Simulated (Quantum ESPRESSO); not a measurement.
## Calculated data, Al2GaSiNO5 (made-up cell), SiPO3F3 (made-up cell, one site empty)

All values are calculated (Quantum ESPRESSO 7.5). Calculation on a made-up crystal cell, not a measurement, run twice, once with a planted mistake found by running each candidate: periodic Kohn-Sham density functional theory in plane waves with PseudoDojo standard norm-conserving scalar-relativistic pseudopotentials, each functional with its own files (v0.5 for PBE, v0.4.1 for LDA and PBEsol), no spin polarisation, no spin-orbit coupling, atoms not relaxed, stress positive in tension, energies less a fixed whole-eV offset for each atom's element; levels are Kohn-Sham levels at fractions of this cell's reciprocal vectors, counted from the reference band (half the neutral cell's valence electrons, rounded up) at Gamma; error bars cover cutoff and k-mesh only, not smearing or the files; each bar is the largest change over components, and at least 0.002 eV, 0.002 eV per angstrom or 0.02 GPa; a charged cell sits in a uniform background, with energy and stress on this program's zero of potential; no dispersion term; energies are for the whole cell, and the offsets were chosen from early runs and are not element reference energies; a distance is the largest change of any value in units of its error bar (the energy's for the smearing term), a scale change is of lengths, and a coarse mesh keeps the half-step shift.

Common to all entries: intended functional pbe; intended cutoff 1143 eV; intended fermi dirac smearing 0.025 eV; intended scf tolerance 1e-07 eV; intended electrons removed 0; healthy smearing term minus ts 0 eV; candidate k points along each vector 1; candidate functional pbesol; candidate electrons removed -1; structure shown as intended, without the mistake.

```json
{"entry": 1, "formula": "Al2GaSiNO5", "kind": "made-up cell", "intended_structure": {"cell_angstrom": [[2.4126, 1.3929, 4.373], [-2.4126, 1.3929, 4.373], [0.0, -2.7858, 4.373]], "atoms_fractional": [["Al", 0.34418, 0.35491, 0.35213], ["Al", 0.13574, 0.14307, 0.14163], ["Si", 0.66107, 0.6631, 0.62996], ["Ga", 0.85817, 0.85494, 0.84162], ["O", 0.55862, 0.93639, 0.2553], ["O", 0.26039, 0.53735, 0.96313], ["O", 0.93648, 0.25788, 0.53816], ["O", 0.4285, 0.06491, 0.72883], ["N", 0.74554, 0.45685, 0.04207], ["O", 0.06322, 0.74005, 0.45365]]}, "given": {"lattice_type": "corundum", "healthy_free_energy_less_offsets [eV]": 1.63, "healthy_scf_iterations": 12, "healthy_pressure [GPa]": 5.67, "healthy_stress_xx [GPa]": -6.15, "healthy_stress_yy [GPa]": -4.63, "healthy_stress_zz [GPa]": -6.21, "healthy_stress_yz [GPa]": 1.15, "healthy_stress_xz [GPa]": -0.61, "healthy_stress_xy [GPa]": -3.56, "healthy_reference_band": 29, "faulty_free_energy_less_offsets [eV]": 1.434, "faulty_scf_iterations": 11, "faulty_smearing_term_minus_ts [eV]": 0.0, "faulty_pressure [GPa]": 4.96, "faulty_stress_xx [GPa]": -3.91, "faulty_stress_yy [GPa]": -6.28, "faulty_stress_zz [GPa]": -4.68, "faulty_stress_yz [GPa]": 2.19, "faulty_stress_xz [GPa]": -2.93, "faulty_stress_xy [GPa]": 1.58, "faulty_reference_band": 29, "candidate_cutoff [eV]": 682, "candidate_smearing [eV]": 0.48, "candidate_scf_tolerance [eV]": 0.03, "candidate_scale_change [percent]": 0.52, "candidate_first_exchanged_site": 7, "candidate_second_exchanged_site": 9, "intended_k_mesh": "6 x 6 x 6, shifted by half a step", "atom_site": [1, 2, 3, 4, 5, 6, 7, 8, 9, 10], "atom_energy_offset [eV]": [-64, -64, -115, -2080, -452, -452, -452, -452, -283, -452], "healthy_force_site": [1, 2, 3, 4, 5, 6, 7, 8, 9, 10], "healthy_force_x [eV/angstrom]": [0.515, -0.657, 0.605, 0.881, 0.102, 0.146, -1.392, 0.803, -0.305, -0.7], "healthy_force_y [eV/angstrom]": [1.888, 0.927, -3.037, -2.07, -2.119, 2.479, 0.643, -0.854, 0.685, 1.457], "healthy_force_z [eV/angstrom]": [0.301, -0.139, 0.813, 0.469, 1.19, -0.261, 1.253, -0.122, -1.598, -1.907], "healthy_level_k_point": ["Gamma", "(1/2,1/2,1/2)", "(0.15,0,0)", "(0,0.15,0)", "(0,0,0.15)"], "healthy_next_band_up [eV]": [2.862, 4.556, 3.376, 3.422, 3.412], "faulty_force_site": [1, 2, 3, 4, 5, 6, 7, 8, 9, 10], "faulty_force_x [eV/angstrom]": [-0.266, -0.564, 1.591, -0.361, 0.406, 0.37, -2.062, 1.569, -0.267, -0.416], "faulty_force_y [eV/angstrom]": [0.358, -0.038, -1.302, 0.073, -1.459, 2.699, 0.261, -1.558, 0.037, 0.93], "faulty_force_z [eV/angstrom]": [-1.787, 1.747, -2.751, 3.006, 1.102, 0.239, 1.626, 0.155, -1.428, -1.91], "faulty_level_k_point": ["Gamma", "(1/2,1/2,1/2)", "(0.15,0,0)", "(0,0.15,0)", "(0,0,0.15)"], "faulty_next_band_up [eV]": [3.059, 4.757, 3.599, 3.589, 3.614], "candidate_mistake": ["coarse kmesh", "low cutoff", "wide smearing", "wrong functional", "loose scf", "wrong charge", "cell scaled", "atoms exchanged"]}, "results": {"fault_kind": "atoms exchanged", "other_mistakes_compared": 7, "distance_from_healthy [error bars]": 1782.0, "distance_from_nearest_other_mistake [error bars]": 1763.0, "healthy_error_bar_energy [eV]": 0.002736, "healthy_error_bar_stress [GPa]": 0.02, "healthy_error_bar_force [eV/angstrom]": 0.002, "healthy_error_bar_next_band_up [eV]": 0.002}}
{"entry": 2, "formula": "SiPO3F3", "kind": "made-up cell, one site empty", "intended_structure": {"cell_angstrom": [[5.168, -0.0506, -0.0633], [-2.6278, 4.3849, -0.0142], [-0.0695, -0.0581, 5.62]], "atoms_fractional": [["P", 0.00143, 0.47053, 0.33672], ["Si", 0.53168, 0.5258, 0.00294], ["O", 0.41492, 0.268, 0.7995], ["F", 0.7431, 0.15704, 0.45273], ["O", 0.85233, 0.58304, 0.12662], ["O", 0.26344, 0.42212, 0.22051], ["F", 0.13865, 0.7324, 0.55058], ["F", 0.58019, 0.86663, 0.8762]]}, "given": {"lattice_type": "quartz", "empty_site": 1, "healthy_free_energy_less_offsets [eV]": 21.437, "healthy_scf_iterations": 15, "healthy_pressure [GPa]": -13.4, "healthy_stress_xx [GPa]": 12.08, "healthy_stress_yy [GPa]": 13.42, "healthy_stress_zz [GPa]": 14.7, "healthy_stress_yz [GPa]": -2.26, "healthy_stress_xz [GPa]": -1.02, "healthy_stress_xy [GPa]": -3.02, "healthy_reference_band": 24, "faulty_free_energy_less_offsets [eV]": 21.15, "faulty_scf_iterations": 14, "faulty_smearing_term_minus_ts [eV]": 0.0, "faulty_pressure [GPa]": -13.79, "faulty_stress_xx [GPa]": 12.8, "faulty_stress_yy [GPa]": 13.84, "faulty_stress_zz [GPa]": 14.73, "faulty_stress_yz [GPa]": -2.61, "faulty_stress_xz [GPa]": -0.54, "faulty_stress_xy [GPa]": -3.54, "faulty_reference_band": 24, "candidate_cutoff [eV]": 626, "candidate_smearing [eV]": 0.52, "candidate_scf_tolerance [eV]": 0.2, "candidate_scale_change [percent]": 0.77, "candidate_first_exchanged_site": 4, "candidate_second_exchanged_site": 8, "intended_k_mesh": "5 x 5 x 4, shifted by half a step", "atom_site": [2, 3, 4, 5, 6, 7, 8, 9], "atom_energy_offset [eV]": [-189, -115, -452, -677, -452, -452, -677, -677], "healthy_force_site": [2, 3, 4, 5, 6, 7, 8, 9], "healthy_force_x [eV/angstrom]": [0.432, -2.251, -0.5, 1.239, 3.048, -3.598, -0.08, 1.71], "healthy_force_y [eV/angstrom]": [1.033, -0.074, 1.564, 2.551, -0.58, 0.662, -2.59, -2.566], "healthy_force_z [eV/angstrom]": [-1.213, -4.881, 1.51, -1.425, 3.795, 2.215, -2.533, 2.532], "healthy_level_k_point": ["Gamma", "(1/2,1/2,1/2)", "(0.15,0,0)", "(0,0.15,0)", "(0,0,0.15)"], "healthy_next_band_up [eV]": [1.015, 1.887, 1.243, 1.176, 1.145], "faulty_force_site": [2, 3, 4, 5, 6, 7, 8, 9], "faulty_force_x [eV/angstrom]": [0.249, -2.415, -0.023, 1.558, 3.17, -3.345, -0.43, 1.235], "faulty_force_y [eV/angstrom]": [0.995, -0.442, 1.712, 2.603, -1.053, 1.184, -2.548, -2.451], "faulty_force_z [eV/angstrom]": [-1.459, -4.814, 1.71, -1.612, 4.216, 1.934, -2.324, 2.348], "faulty_level_k_point": ["Gamma", "(1/2,1/2,1/2)", "(0.15,0,0)", "(0,0.15,0)", "(0,0,0.15)"], "faulty_next_band_up [eV]": [0.982, 1.838, 1.208, 1.142, 1.112], "candidate_mistake": ["coarse kmesh", "low cutoff", "wide smearing", "wrong functional", "loose scf", "wrong charge", "cell scaled", "atoms exchanged"]}, "results": {"fault_kind": "coarse kmesh", "other_mistakes_compared": 7, "distance_from_healthy [error bars]": 260.8, "distance_from_nearest_other_mistake [error bars]": 249.0, "healthy_error_bar_energy [eV]": 0.002279, "healthy_error_bar_stress [GPa]": 0.02, "healthy_error_bar_force [eV/angstrom]": 0.002, "healthy_error_bar_next_band_up [eV]": 0.002}}
{"entry": 3, "formula": "SiPO3F3", "kind": "made-up cell, one site empty", "intended_structure": {"cell_angstrom": [[5.168, -0.0506, -0.0633], [-2.6278, 4.3849, -0.0142], [-0.0695, -0.0581, 5.62]], "atoms_fractional": [["P", 0.00143, 0.47053, 0.33672], ["Si", 0.53168, 0.5258, 0.00294], ["O", 0.41492, 0.268, 0.7995], ["F", 0.7431, 0.15704, 0.45273], ["O", 0.85233, 0.58304, 0.12662], ["O", 0.26344, 0.42212, 0.22051], ["F", 0.13865, 0.7324, 0.55058], ["F", 0.58019, 0.86663, 0.8762]]}, "given": {"lattice_type": "quartz", "empty_site": 1, "healthy_free_energy_less_offsets [eV]": 21.437, "healthy_scf_iterations": 15, "healthy_pressure [GPa]": -13.4, "healthy_stress_xx [GPa]": 12.08, "healthy_stress_yy [GPa]": 13.42, "healthy_stress_zz [GPa]": 14.7, "healthy_stress_yz [GPa]": -2.26, "healthy_stress_xz [GPa]": -1.02, "healthy_stress_xy [GPa]": -3.02, "healthy_reference_band": 24, "faulty_free_energy_less_offsets [eV]": 30.649, "faulty_scf_iterations": 14, "faulty_smearing_term_minus_ts [eV]": 0.0, "faulty_pressure [GPa]": -63.64, "faulty_stress_xx [GPa]": 62.98, "faulty_stress_yy [GPa]": 63.2, "faulty_stress_zz [GPa]": 64.75, "faulty_stress_yz [GPa]": -2.06, "faulty_stress_xz [GPa]": -0.93, "faulty_stress_xy [GPa]": -2.95, "faulty_reference_band": 24, "candidate_cutoff [eV]": 626, "candidate_smearing [eV]": 0.52, "candidate_scf_tolerance [eV]": 0.2, "candidate_scale_change [percent]": 0.77, "candidate_first_exchanged_site": 4, "candidate_second_exchanged_site": 8, "intended_k_mesh": "5 x 5 x 4, shifted by half a step", "atom_site": [2, 3, 4, 5, 6, 7, 8, 9], "atom_energy_offset [eV]": [-189, -115, -452, -677, -452, -452, -677, -677], "healthy_force_site": [2, 3, 4, 5, 6, 7, 8, 9], "healthy_force_x [eV/angstrom]": [0.432, -2.251, -0.5, 1.239, 3.048, -3.598, -0.08, 1.71], "healthy_force_y [eV/angstrom]": [1.033, -0.074, 1.564, 2.551, -0.58, 0.662, -2.59, -2.566], "healthy_force_z [eV/angstrom]": [-1.213, -4.881, 1.51, -1.425, 3.795, 2.215, -2.533, 2.532], "healthy_level_k_point": ["Gamma", "(1/2,1/2,1/2)", "(0.15,0,0)", "(0,0.15,0)", "(0,0,0.15)"], "healthy_next_band_up [eV]": [1.015, 1.887, 1.243, 1.176, 1.145], "faulty_force_site": [2, 3, 4, 5, 6, 7, 8, 9], "faulty_force_x [eV/angstrom]": [0.404, -2.297, -0.533, 1.183, 2.991, -3.448, -0.064, 1.764], "faulty_force_y [eV/angstrom]": [1.038, 0.016, 1.473, 2.376, -0.474, 0.667, -2.452, -2.644], "faulty_force_z [eV/angstrom]": [-1.175, -4.853, 1.35, -1.374, 3.691, 2.242, -2.438, 2.556], "faulty_level_k_point": ["Gamma", "(1/2,1/2,1/2)", "(0.15,0,0)", "(0,0.15,0)", "(0,0,0.15)"], "faulty_next_band_up [eV]": [1.0, 1.963, 1.245, 1.174, 1.138], "candidate_mistake": ["coarse kmesh", "low cutoff", "wide smearing", "wrong functional", "loose scf", "wrong charge", "cell scaled", "atoms exchanged"]}, "results": {"fault_kind": "low cutoff", "other_mistakes_compared": 7, "distance_from_healthy [error bars]": 4041.0, "distance_from_nearest_other_mistake [error bars]": 2437.0, "healthy_error_bar_energy [eV]": 0.002279, "healthy_error_bar_stress [GPa]": 0.02, "healthy_error_bar_force [eV/angstrom]": 0.002, "healthy_error_bar_next_band_up [eV]": 0.002}}
{"entry": 4, "formula": "SiPO3F3", "kind": "made-up cell, one site empty", "intended_structure": {"cell_angstrom": [[5.168, -0.0506, -0.0633], [-2.6278, 4.3849, -0.0142], [-0.0695, -0.0581, 5.62]], "atoms_fractional": [["P", 0.00143, 0.47053, 0.33672], ["Si", 0.53168, 0.5258, 0.00294], ["O", 0.41492, 0.268, 0.7995], ["F", 0.7431, 0.15704, 0.45273], ["O", 0.85233, 0.58304, 0.12662], ["O", 0.26344, 0.42212, 0.22051], ["F", 0.13865, 0.7324, 0.55058], ["F", 0.58019, 0.86663, 0.8762]]}, "given": {"lattice_type": "quartz", "empty_site": 1, "healthy_free_energy_less_offsets [eV]": 21.437, "healthy_scf_iterations": 15, "healthy_pressure [GPa]": -13.4, "healthy_stress_xx [GPa]": 12.08, "healthy_stress_yy [GPa]": 13.42, "healthy_stress_zz [GPa]": 14.7, "healthy_stress_yz [GPa]": -2.26, "healthy_stress_xz [GPa]": -1.02, "healthy_stress_xy [GPa]": -3.02, "healthy_reference_band": 24, "faulty_free_energy_less_offsets [eV]": 33.604, "faulty_scf_iterations": 15, "faulty_smearing_term_minus_ts [eV]": 0.0, "faulty_pressure [GPa]": -15.57, "faulty_stress_xx [GPa]": 14.23, "faulty_stress_yy [GPa]": 15.61, "faulty_stress_zz [GPa]": 16.87, "faulty_stress_yz [GPa]": -2.19, "faulty_stress_xz [GPa]": -1.02, "faulty_stress_xy [GPa]": -3.08, "faulty_reference_band": 24, "candidate_cutoff [eV]": 626, "candidate_smearing [eV]": 0.52, "candidate_scf_tolerance [eV]": 0.2, "candidate_scale_change [percent]": 0.77, "candidate_first_exchanged_site": 4, "candidate_second_exchanged_site": 8, "intended_k_mesh": "5 x 5 x 4, shifted by half a step", "atom_site": [2, 3, 4, 5, 6, 7, 8, 9], "atom_energy_offset [eV]": [-189, -115, -452, -677, -452, -452, -677, -677], "healthy_force_site": [2, 3, 4, 5, 6, 7, 8, 9], "healthy_force_x [eV/angstrom]": [0.432, -2.251, -0.5, 1.239, 3.048, -3.598, -0.08, 1.71], "healthy_force_y [eV/angstrom]": [1.033, -0.074, 1.564, 2.551, -0.58, 0.662, -2.59, -2.566], "healthy_force_z [eV/angstrom]": [-1.213, -4.881, 1.51, -1.425, 3.795, 2.215, -2.533, 2.532], "healthy_level_k_point": ["Gamma", "(1/2,1/2,1/2)", "(0.15,0,0)", "(0,0.15,0)", "(0,0,0.15)"], "healthy_next_band_up [eV]": [1.015, 1.887, 1.243, 1.176, 1.145], "faulty_force_site": [2, 3, 4, 5, 6, 7, 8, 9], "faulty_force_x [eV/angstrom]": [0.391, -2.248, -0.465, 1.325, 3.019, -3.699, -0.057, 1.734], "faulty_force_y [eV/angstrom]": [1.009, -0.068, 1.684, 2.839, -0.701, 0.745, -2.788, -2.721], "faulty_force_z [eV/angstrom]": [-1.129, -4.865, 1.665, -1.545, 3.871, 2.166, -2.746, 2.585], "faulty_level_k_point": ["Gamma", "(1/2,1/2,1/2)", "(0.15,0,0)", "(0,0.15,0)", "(0,0,0.15)"], "faulty_next_band_up [eV]": [1.022, 1.897, 1.251, 1.184, 1.153], "candidate_mistake": ["coarse kmesh", "low cutoff", "wide smearing", "wrong functional", "loose scf", "wrong charge", "cell scaled", "atoms exchanged"]}, "results": {"fault_kind": "wrong functional", "other_mistakes_compared": 7, "distance_from_healthy [error bars]": 5337.0, "distance_from_nearest_other_mistake [error bars]": 2437.0, "healthy_error_bar_energy [eV]": 0.002279, "healthy_error_bar_stress [GPa]": 0.02, "healthy_error_bar_force [eV/angstrom]": 0.002, "healthy_error_bar_next_band_up [eV]": 0.002}}
{"entry": 5, "formula": "SiPO3F3", "kind": "made-up cell, one site empty", "intended_structure": {"cell_angstrom": [[5.168, -0.0506, -0.0633], [-2.6278, 4.3849, -0.0142], [-0.0695, -0.0581, 5.62]], "atoms_fractional": [["P", 0.00143, 0.47053, 0.33672], ["Si", 0.53168, 0.5258, 0.00294], ["O", 0.41492, 0.268, 0.7995], ["F", 0.7431, 0.15704, 0.45273], ["O", 0.85233, 0.58304, 0.12662], ["O", 0.26344, 0.42212, 0.22051], ["F", 0.13865, 0.7324, 0.55058], ["F", 0.58019, 0.86663, 0.8762]]}, "given": {"lattice_type": "quartz", "empty_site": 1, "healthy_free_energy_less_offsets [eV]": 21.437, "healthy_scf_iterations": 15, "healthy_pressure [GPa]": -13.4, "healthy_stress_xx [GPa]": 12.08, "healthy_stress_yy [GPa]": 13.42, "healthy_stress_zz [GPa]": 14.7, "healthy_stress_yz [GPa]": -2.26, "healthy_stress_xz [GPa]": -1.02, "healthy_stress_xy [GPa]": -3.02, "healthy_reference_band": 24, "faulty_free_energy_less_offsets [eV]": 25.368, "faulty_scf_iterations": 13, "faulty_smearing_term_minus_ts [eV]": -0.007, "faulty_pressure [GPa]": 9.26, "faulty_stress_xx [GPa]": -11.57, "faulty_stress_yy [GPa]": -8.12, "faulty_stress_zz [GPa]": -8.1, "faulty_stress_yz [GPa]": -1.52, "faulty_stress_xz [GPa]": 0.02, "faulty_stress_xy [GPa]": -2.32, "faulty_reference_band": 24, "candidate_cutoff [eV]": 626, "candidate_smearing [eV]": 0.52, "candidate_scf_tolerance [eV]": 0.2, "candidate_scale_change [percent]": 0.77, "candidate_first_exchanged_site": 4, "candidate_second_exchanged_site": 8, "intended_k_mesh": "5 x 5 x 4, shifted by half a step", "atom_site": [2, 3, 4, 5, 6, 7, 8, 9], "atom_energy_offset [eV]": [-189, -115, -452, -677, -452, -452, -677, -677], "healthy_force_site": [2, 3, 4, 5, 6, 7, 8, 9], "healthy_force_x [eV/angstrom]": [0.432, -2.251, -0.5, 1.239, 3.048, -3.598, -0.08, 1.71], "healthy_force_y [eV/angstrom]": [1.033, -0.074, 1.564, 2.551, -0.58, 0.662, -2.59, -2.566], "healthy_force_z [eV/angstrom]": [-1.213, -4.881, 1.51, -1.425, 3.795, 2.215, -2.533, 2.532], "healthy_level_k_point": ["Gamma", "(1/2,1/2,1/2)", "(0.15,0,0)", "(0,0.15,0)", "(0,0,0.15)"], "healthy_next_band_up [eV]": [1.015, 1.887, 1.243, 1.176, 1.145], "faulty_force_site": [2, 3, 4, 5, 6, 7, 8, 9], "faulty_force_x [eV/angstrom]": [0.69, -1.836, -0.616, -0.271, 0.857, 0.089, -0.326, 1.413], "faulty_force_y [eV/angstrom]": [0.695, -0.552, 1.646, -0.733, 0.569, 0.651, -0.141, -2.135], "faulty_force_z [eV/angstrom]": [-1.116, -3.839, 1.239, 0.145, 1.489, 0.202, -0.116, 1.997], "faulty_level_k_point": ["Gamma", "(1/2,1/2,1/2)", "(0.15,0,0)", "(0,0.15,0)", "(0,0,0.15)"], "faulty_next_band_up [eV]": [1.782, 2.943, 2.041, 1.983, 1.929], "candidate_mistake": ["coarse kmesh", "low cutoff", "wide smearing", "wrong functional", "loose scf", "wrong charge", "cell scaled", "atoms exchanged"]}, "results": {"fault_kind": "wrong charge", "other_mistakes_compared": 7, "distance_from_healthy [error bars]": 1844.0, "distance_from_nearest_other_mistake [error bars]": 1719.0, "healthy_error_bar_energy [eV]": 0.002279, "healthy_error_bar_stress [GPa]": 0.02, "healthy_error_bar_force [eV/angstrom]": 0.002, "healthy_error_bar_next_band_up [eV]": 0.002}}
{"entry": 6, "formula": "SiPO3F3", "kind": "made-up cell, one site empty", "intended_structure": {"cell_angstrom": [[5.168, -0.0506, -0.0633], [-2.6278, 4.3849, -0.0142], [-0.0695, -0.0581, 5.62]], "atoms_fractional": [["P", 0.00143, 0.47053, 0.33672], ["Si", 0.53168, 0.5258, 0.00294], ["O", 0.41492, 0.268, 0.7995], ["F", 0.7431, 0.15704, 0.45273], ["O", 0.85233, 0.58304, 0.12662], ["O", 0.26344, 0.42212, 0.22051], ["F", 0.13865, 0.7324, 0.55058], ["F", 0.58019, 0.86663, 0.8762]]}, "given": {"lattice_type": "quartz", "empty_site": 1, "healthy_free_energy_less_offsets [eV]": 21.437, "healthy_scf_iterations": 15, "healthy_pressure [GPa]": -13.4, "healthy_stress_xx [GPa]": 12.08, "healthy_stress_yy [GPa]": 13.42, "healthy_stress_zz [GPa]": 14.7, "healthy_stress_yz [GPa]": -2.26, "healthy_stress_xz [GPa]": -1.02, "healthy_stress_xy [GPa]": -3.02, "healthy_reference_band": 24, "faulty_free_energy_less_offsets [eV]": 21.695, "faulty_scf_iterations": 15, "faulty_smearing_term_minus_ts [eV]": 0.0, "faulty_pressure [GPa]": -14.67, "faulty_stress_xx [GPa]": 13.44, "faulty_stress_yy [GPa]": 14.63, "faulty_stress_zz [GPa]": 15.95, "faulty_stress_yz [GPa]": -1.94, "faulty_stress_xz [GPa]": -0.95, "faulty_stress_xy [GPa]": -2.96, "faulty_reference_band": 24, "candidate_cutoff [eV]": 626, "candidate_smearing [eV]": 0.52, "candidate_scf_tolerance [eV]": 0.2, "candidate_scale_change [percent]": 0.77, "candidate_first_exchanged_site": 4, "candidate_second_exchanged_site": 8, "intended_k_mesh": "5 x 5 x 4, shifted by half a step", "atom_site": [2, 3, 4, 5, 6, 7, 8, 9], "atom_energy_offset [eV]": [-189, -115, -452, -677, -452, -452, -677, -677], "healthy_force_site": [2, 3, 4, 5, 6, 7, 8, 9], "healthy_force_x [eV/angstrom]": [0.432, -2.251, -0.5, 1.239, 3.048, -3.598, -0.08, 1.71], "healthy_force_y [eV/angstrom]": [1.033, -0.074, 1.564, 2.551, -0.58, 0.662, -2.59, -2.566], "healthy_force_z [eV/angstrom]": [-1.213, -4.881, 1.51, -1.425, 3.795, 2.215, -2.533, 2.532], "healthy_level_k_point": ["Gamma", "(1/2,1/2,1/2)", "(0.15,0,0)", "(0,0.15,0)", "(0,0,0.15)"], "healthy_next_band_up [eV]": [1.015, 1.887, 1.243, 1.176, 1.145], "faulty_force_site": [2, 3, 4, 5, 6, 7, 8, 9], "faulty_force_x [eV/angstrom]": [0.403, -2.127, -0.494, 1.298, 2.876, -3.611, -0.077, 1.733], "faulty_force_y [eV/angstrom]": [1.006, -0.209, 1.839, 2.739, -0.689, 0.694, -2.692, -2.687], "faulty_force_z [eV/angstrom]": [-1.214, -4.848, 1.819, -1.501, 3.728, 2.109, -2.636, 2.544], "faulty_level_k_point": ["Gamma", "(1/2,1/2,1/2)", "(0.15,0,0)", "(0,0.15,0)", "(0,0,0.15)"], "faulty_next_band_up [eV]": [0.858, 1.69, 1.079, 1.009, 0.983], "candidate_mistake": ["coarse kmesh", "low cutoff", "wide smearing", "wrong functional", "loose scf", "wrong charge", "cell scaled", "atoms exchanged"]}, "results": {"fault_kind": "cell scaled", "other_mistakes_compared": 7, "distance_from_healthy [error bars]": 154.3, "distance_from_nearest_other_mistake [error bars]": 235.6, "healthy_error_bar_energy [eV]": 0.002279, "healthy_error_bar_stress [GPa]": 0.02, "healthy_error_bar_force [eV/angstrom]": 0.002, "healthy_error_bar_next_band_up [eV]": 0.002}}
```
